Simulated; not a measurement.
The relaxed structure here is a generated cell of AlIr: the first start was made by a random draw of sites in a space group, and the end was not matched to a known phase here, so it may be hypothetical.

One stationary structure of AlIr. Space group P6₃/mmc (No. 194). Calculation: PBE (plane waves to 420 eV, PAW, scalar-relativistic).

```cif
data_Al4Ir4
_chemical_formula_sum 'Al4 Ir4'
_space_group_name_H-M_alt 'P63/mmc'
_space_group_IT_number 194
_space_group_name_Hall '-P 6c 2c'
_cell_length_a 4.14393
_cell_length_b 4.14393
_cell_length_c 8.33290
_cell_angle_alpha 90.000
_cell_angle_beta 90.000
_cell_angle_gamma 120.000
loop_
_atom_site_label
_atom_site_type_symbol
_atom_site_symmetry_multiplicity
_atom_site_Wyckoff_symbol
_atom_site_fract_x
_atom_site_fract_y
_atom_site_fract_z
_atom_site_occupancy
Al1 Al 2 c 0.33333 0.66667 0.25000 1
Al2 Al 2 a 0.00000 0.00000 0.00000 1
Ir1 Ir 4 f 0.66667 0.33333 0.09683 1
```

For AlIr, the volume per atom is 15.49 Å³. The band gap is zero (metallic), the density of states at the Fermi level comes out as about 0.82 states/eV/atom (0.05 eV Fermi–Dirac broadening, 13×13×6 k-mesh) and the shortest distances comes out as Al–Ir 2.52 Å; Ir–Ir 2.55 Å; Al–Al 3.17 Å. The k-mesh is 13×13×6.

Band energies at high-symmetry points (eV from the Fermi level; labels of this space group; no spin-orbit coupling), from −5 eV up to 3.4 eV:

```
point                                                                                                                                     energies
-----  -------------------------------------------------------------------------------------------------------------------------------------------
Γ                     -4.85 -4.61 -4.44 -4.44 -4.33 -4.33 -3.76 -3.53 -3.53 -2.81 -2.81 -2.21 -2.21 -0.88 -0.88 0.17 0.31 0.42 0.42 3.36 3.37 3.37
M                -4.64 -4.27 -4.04 -3.92 -3.32 -3.28 -3.23 -2.99 -2.75 -2.59 -2.40 -2.21 -2.20 -1.96 -1.59 -1.13 -1.01 -0.66 -0.30 -0.03 0.11 2.98
K            -4.90 -4.90 -4.81 -4.56 -3.30 -3.30 -3.27 -3.27 -2.90 -2.35 -2.24 -2.24 -2.22 -1.50 -1.03 -1.03 -0.98 -0.98 -0.76 0.20 0.20 0.85 2.21
A                  -4.85 -4.85 -4.85 -4.85 -4.13 -4.13 -4.09 -4.09 -4.09 -4.09 -2.18 -2.18 -2.18 -2.18 -0.47 -0.47 -0.47 -0.47 0.33 0.33 3.10 3.10
L      -4.63 -4.63 -4.12 -4.12 -3.22 -3.22 -2.93 -2.93 -2.63 -2.63 -2.24 -2.24 -1.74 -1.74 -1.27 -1.27 -0.85 -0.85 -0.44 -0.44 1.35 1.35 3.37 3.37
H        -4.82 -4.82 -4.64 -4.64 -3.98 -3.98 -2.69 -2.69 -2.50 -2.50 -1.99 -1.99 -1.92 -1.92 -1.15 -1.15 -0.78 -0.78 0.10 0.10 0.33 0.33 3.02 3.02
```

No spin polarisation in the result.

The run could not lose the symmetry of its start; a randomly shaken copy of 8 atoms returns to this structure.
